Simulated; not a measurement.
A run. Input:

Input:
```yaml
crystal:
  lattice:
    - [0.0, 2.614877517, 2.614877517]
    - [2.614877517, 0.0, 2.614877517]
    - [2.614877517, 2.614877517, 0.0]
  atoms:
    - { symbol: Mg, position: [0.0, 0.0, 0.0] }
    - { symbol: S, position: [0.5, 0.5, 0.5] }
kpoints:
  mp_grid: { grid: [9, 9, 9] }
basis: { xc_grid: 2 }
hamiltonian:
  xc: pbe
  pseudopotentials: { kind: paw }
scf:
  occupations: { method: gaussian, width: 0.01 }
relax:
  f_tol: 0.01
  max_steps: 60
  cell: { stress_tol: 0.015 }
output: { eigenvalues: true }
```

Output (shortened):

```
Pseudopotential: Mg, paw, valence charge 10
Pseudopotential: S, paw, valence charge 6
Functional definition: PBE
Crystal: 2 atoms, lattice volume = 35.759 Å³
Basis set: ecut = 420 eV, 725 PW (Γ), exchange–correlation on 50×50×50 points (8 copies of the dense FFT grid, shifted against one another)
Bands: 12, of which v1, the nominal top of the filled ones, is band 8 counted from 1 (7 counted from 0)
Symmetry: 48 space group operations
Space group: Fm-3m (ITA 225), of the structure as read, at distance tolerance 3.3e-5 Å
k-points: 35 of 729
SCF iter   1: F=—  HF=-2828.748971 eV  |F-HF|=—  |Δ(HF+E_count)|=         —  Δρ=4.05e-4  dr2=4.04e-5  ethr=1.77e-3  ⟨swp⟩=7.4  Hψ=2678  notcnv=0
preconditioner: auto → none
SCF iter   2: F=—  HF=-2828.748896 eV  |F-HF|=—  |Δ(HF+E_count)|=   7.49e-5  Δρ=3.18e-4  dr2=5.03e-5  ethr=2.53e-7  ⟨swp⟩=3.1  Hψ=1154  notcnv=0
SCF iter   3: F=—  HF=-2828.748911 eV  |F-HF|=—  |Δ(HF+E_count)|=   1.49e-5  Δρ=1.48e-4  dr2=8.17e-6  ethr=2.53e-7  ⟨swp⟩=2.0  Hψ=580  notcnv=0
SCF iter   4: F=—  HF=-2828.748913 eV  |F-HF|=—  |Δ(HF+E_count)|=   2.12e-6  Δρ=6.35e-5  dr2=1.94e-6  ethr=5.11e-8  ⟨swp⟩=2.1  Hψ=555  notcnv=0
SCF iter   5: F=—  HF=-2828.748912 eV  |F-HF|=—  |Δ(HF+E_count)|=   4.22e-7  Δρ=2.88e-5  dr2=4.71e-7  ethr=1.22e-8  ⟨swp⟩=1.5  Hψ=488  notcnv=0
SCF iter   6: F=-2828.748912 eV  HF=-2828.748912 eV  |F-HF|=3.61e-8  |Δ(HF+E_count)|=   1.51e-7  Δρ=9.18e-6  dr2=4.88e-8  ethr=6.25e-10  ⟨swp⟩=3.2  Hψ=1453  notcnv=0
SCF 1 converged in 6 iterations: F = -2828.748912 eV  dr2 = 4.88e-8
relax step   1: F+E_penalty+E_count = -2828.74891222 eV  Δ(F+E_penalty+E_count) = +0.000e0 eV  max|allowed force component| = 0.0 eV/Å  Δτ_max = 0.0000 Å  P = +0.001 GPa  Ω = 35.759 Å³  (6 SCF iters, dr2 threshold 1.00e-7 eV, accepted)
Crystal: 2 atoms, lattice volume = 35.759 Å³
iter 1 solved again at ethr=7.14e-6 eV; its pass at ethr=3.10e-3 eV (dr2=1.14e-3 eV) is discarded
SCF iter   1: F=—  HF=-2828.748899 eV  |F-HF|=—  |Δ(HF+E_count)|=         —  Δρ=9.21e-6  dr2=4.70e-8  ethr=7.14e-6  ⟨swp⟩=2.0  Hψ=3434  notcnv=0
preconditioner: auto → none
SCF iter   2: F=—  HF=-2828.748912 eV  |F-HF|=—  |Δ(HF+E_count)|=   1.37e-5  Δρ=5.80e-6  dr2=3.60e-9  ethr=2.94e-10  ⟨swp⟩=3.1  Hψ=840  notcnv=0
SCF iter   3: F=—  HF=-2828.748912 eV  |F-HF|=—  |Δ(HF+E_count)|=   4.31e-9  Δρ=2.52e-6  dr2=6.97e-10  ethr=2.25e-11  ⟨swp⟩=2.0  Hψ=562  notcnv=0
SCF iter   4: F=—  HF=-2828.748912 eV  |F-HF|=—  |Δ(HF+E_count)|=  7.57e-10  Δρ=3.88e-7  dr2=2.03e-11  ethr=4.35e-12  ⟨swp⟩=2.0  Hψ=560  notcnv=0
SCF iter   5: F=—  HF=-2828.748912 eV  |F-HF|=—  |Δ(HF+E_count)|=  2.55e-11  Δρ=1.32e-7  dr2=2.80e-12  ethr=1.00e-12  ⟨swp⟩=5.0  Hψ=1539  notcnv=0
SCF iter   6: F=-2828.748912 eV  HF=-2828.748912 eV  |F-HF|=4.55e-13  |Δ(HF+E_count)|=  2.27e-12  Δρ=4.36e-8  dr2=2.83e-13  ethr=1.00e-12  ⟨swp⟩=4.7  Hψ=1417  notcnv=0
SCF 2 converged in 6 iterations: F = -2828.748912 eV  dr2 = 2.83e-13
relax step   2: F+E_penalty+E_count = -2828.74891224 eV  Δ(F+E_penalty+E_count) = -1.878e-8 eV  max|allowed force component| = 0.0 eV/Å  Δτ_max = 0.0000 Å  P = +0.001 GPa  Ω = 35.759 Å³  stress off target by 8.62e-4 GPa  SCF on the basis re-selected at this …
basis re-selected at this cell: Δ(F+E_penalty+E_count) = -1.878e-8 eV, ΔP =  0.000 GPa vs the last step
the relaxation is at rest under the 48 symmetry operations that the run kept from its start: a minimum is not shown …
SCF converged after 6 iterations
Free energy (F): -2828.748912 eV
Harris-Foulkes:  -2828.748912 eV  (|F-HF|=4.55e-13)
Internal energy: -2828.748912 eV  (E = F + TS)
E sigma→0 (E₀):  -2828.748912 eV
Fermi energy:    7.657442 eV
--- Per-component energies (eV) ---
  E_band       = -334.532510
  E_kinetic    = 184.897428
  E_local      = -1673.501692  (includes V_loc(G=0)·N_el)
  E_nonlocal   = 123.390457
  E_hartree    = 595.616990
  E_xc         = -127.570942
  E_vxc        = -126.803539  (∫ρ·V_xc dr)
  E_paw        = -893.120954  (= ΣΔE_a)
  E_vpaw       = -33.749124  (= ΣTr[D̂ρ^β])
  E_aug_tail   = -0.000001  (compensation charges beyond the density's cutoff)
  E_ewald      = -1038.460198
  E_smearing   =  0.000000  (= −TS)
  E_closure    =  0.000000  (closes the sum)
  Σ components = -2828.748912   (vs F -2828.748912, Δ=0.00e0)
  [band-id]    e_kinetic+e_local+e_nonlocal+2·e_hartree+e_vxc+e_vpaw+e_augmentation_tail = -334.532492   (vs E_band -334.532510, Δ=1.81e-5)
--- Forces (eV/Å), atoms counted from 1 ---
  atom   1  Mg     0.00000000     0.00000000     0.00000000
  atom   2  S      0.00000000     0.00000000     0.00000000
  max |Σ_I F_I| component: 0.0 eV/Å
--- Stress (GPa, compression-positive) ---
        0.000862       0.000000       0.000000
        0.000000       0.000862       0.000000
        0.000000       0.000000       0.000862
  P = ⅓ Tr σ = 0.0009 GPa (0.009 kbar)
--- Band table (eV; the first three rows and the last of 35) ---
  k-point 0: bands = ["-68.5377", "-35.2893", "-35.2893", "-35.2893", "-6.3660", "6.2143", "6.2143", "6.2143", "9.8179", "14.1400", "14.1400", "14.1400"]
  k-point 1: bands = ["-68.5377", "-35.2900", "-35.2894", "-35.2894", "-6.2483", "5.3588", "6.1357", "6.1357", "10.5022", "13.8511", "14.3483", "14.3483"]
  k-point 2: bands = ["-68.5376", "-35.2918", "-35.2897", "-35.2897", "-5.9224", "3.8272", "5.9526", "5.9526", "11.1175", "14.1441", "14.1573", "14.1573"]
  k-point 34: bands = ["-68.5373", "-35.2936", "-35.2928", "-35.2915", "-4.7303", "2.7471", "3.3084", "4.1472", "11.3402", "13.5650", "13.8537", "15.2619"]
--- Relaxed structure (1 steps of the walk, 1 accepted, 1 SCFs on fresh bases) ---
  F+E_penalty+E_count = -2828.74891224 eV   max|allowed force component| = 0.0 eV/Å   (the final SCF, on the basis selected at the relaxed cell)
  cell:  # Å, volume = 35.7589 Å³
    - [0.0, 2.614877517, 2.614877517]
    - [2.614877517, 0.0, 2.614877517]
    - [2.614877517, 2.614877517, 0.0]
  atoms:
    - { symbol: Mg, position: [0.0, 0.0, 0.0] }
    - { symbol: S, position: [0.5, 0.5, 0.5] }
```

Cost: very roughly 2.1 core-seconds on shared cores.

The PBE relaxation kept the symmetry of its start.

Potentials: the later of the program's two PAW sets.

The program is a plane-wave DFT code.
